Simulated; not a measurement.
CuI (space group P-3m1)

```
CuI
1.0
    4.09489     0.00000     0.00000
   -2.04744     3.54628     0.00000
    0.00000     0.00000     7.21200
Cu I
2 2
Direct
  0.66667   0.33333   0.59259
  0.33333   0.66667   0.40741
  0.33333   0.66667   0.76439
  0.66667   0.33333   0.23561
```

E(V) scan at fixed shape, V₀ the volume above. The atoms relax within the cell's symmetry.

Method: r2SCAN+rVV10 (plane waves to 500 eV, PAW, scalar-relativistic). k mesh 9×9×5 (Γ-centred), Fermi-Dirac smearing 0.05 eV. E stands for the smeared free energy. Compression counts positive. With the shape held, the modulus is that of even scaling; a crystal free to change shape is softer. CuI is run without spin polarisation. CuI was relaxed with its symmetry unable to fall. Spin-orbit coupling is left out, though I is heavy. This structure of CuI comes from the Materials Project and wasn't matched to a measured cell, so whether it has been observed is unchecked; the measured ambient cells at hand have space group No. 156 or 216. ΔE is measured from the relaxed starting cell.

| V (Å³/atom) | ΔE (meV/atom) |
|---|---|
| 21.993 | 85.9 |
| 22.692 | 55.3 |
| 23.390 | 32.9 |
| 24.088 | 17.2 |
| 24.786 | 7.2 |
| 25.484 | 1.7 |
| 26.182 | 0.0 |
| 26.881 | 1.5 |
| 27.579 | 5.6 |
| 28.277 | withheld |
| 28.975 | 19.7 |
| 29.673 | 29.2 |
| 30.372 | 39.8 |

Q: Fit a third-order Birch-Murnaghan form (E₀, V₀, B₀, B₀′ free) to the given rows and predict ΔE at V = 28.277.

A: Least squares on the 12 given rows: ΔE = E₀ + (9V₀B₀/16)·y²·[2 + (B₀′ − 4)y], y = (V₀/V)^(2/3) − 1, with V₀ = 26.179 Å³/atom, B₀ = 27.13 GPa (160.2 GPa = 1 eV/Å³; the term in eV is multiplied by 1000), B₀′ = 6.19, E₀ = -0.01 meV/atom; root-mean-square residual 0.04 meV/atom. At 28.277 the fit gives 11.8 meV/atom; the calculation gives 11.8 meV/atom, the same to the digits shown. For the pressure the fit gives -1.65 GPa against the computed -1.64 GPa.

(Under strain, the slope of the energy per volume gives the stress and its curvature an elastic modulus.)
